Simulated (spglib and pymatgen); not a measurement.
N$_{2}$ in P6₃/mmc

Space group P6₃/mmc (No. 194); a = b = 4.167 Å, c = 7.006 Å, α = β = 90.00°, γ = 120.00°

| atom | site | symmetry | x | y | z |
|---|---|---|---|---|---|
| N | 4f | 3m. | 0.3333 | 0.6667 | 0.1711 |

**Question.** What layers does a cut along (110) meet, and what is the surface unit cell?

**Answer.** Surface mesh 7.006 Å × 7.218 Å, angle 90.0°, area 50.57 Å². The stacking repeats (up to a lateral shift) every 2.084 Å. Layers (atoms within 0.1 Å grouped), per mesh:

```tsv
layer	height (Å)	atoms	gap to next (Å)
1	0.00	N4	2.08
```

The structure is the DFT-relaxed one (GGA, GGA+U or r2SCAN) of Materials Project entry mp-672233. By spglib and pymatgen, symprec 0.01 Å.
